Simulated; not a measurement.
BeS (wurtzite, P6_3mc) under volume change, PBEsol in a plane-wave PAW code, shape and atoms relaxed at each volume.

| V (Å³/atom) | E − E(relaxed) (meV/atom) | P (GPa) | gap on the k-mesh (eV) |
|---|---|---|---|
| 12.897 | … | … | … |
| 13.322 | 17.0 | 6.74 | 3.18 |
| 13.747 | 4.1 | 3.13 | 3.32 |
| 14.172 | 0.0 | 0.00 | 3.44 |
| 14.598 | 3.7 | -2.71 | 3.54 |
| 15.023 | … | … | … |
| 15.448 | 30.2 | -7.09 | 3.74 |

Complete the blanks.


- 12.897, E − E(relaxed) (meV/atom): 40.3
- 12.897, P (GPa): 10.91
- 12.897, gap on the k-mesh (eV): 3.04
- 15.023, E − E(relaxed) (meV/atom): 14.0
- 15.023, P (GPa): -5.05
- 15.023, gap on the k-mesh (eV): 3.65

What does a third-order Birch–Murnaghan fit give for V₀, B₀ and B′?

V₀ = 14.17 Å³/atom, B₀ = 96.8 GPa, B′ = 3.8.

How does the gap respond to pressure near equilibrium?

dE_g/d ln V ≈ 3.8 eV, so dE_g/dP = −(dE_g/d ln V)/B₀ ≈ -40 meV/GPa (for the gap sampled on this mesh).

The start of the workflow was typed in or built on a structure type; neither database checked (COD, Materials Project) lists it. COD files the formula under space group No. 216, so this cell is another polymorph or a model. Whether it is the stable phase at ambient conditions was not checked. Symmetry was held in the PBEsol relaxation; phonons on a q-mesh show no instability.

Potentials: the earlier of the program's two PAW sets. The files were generated under PBE; for other functionals the program regenerates the frozen cores, and for LDA and PBEsol the local potential too.
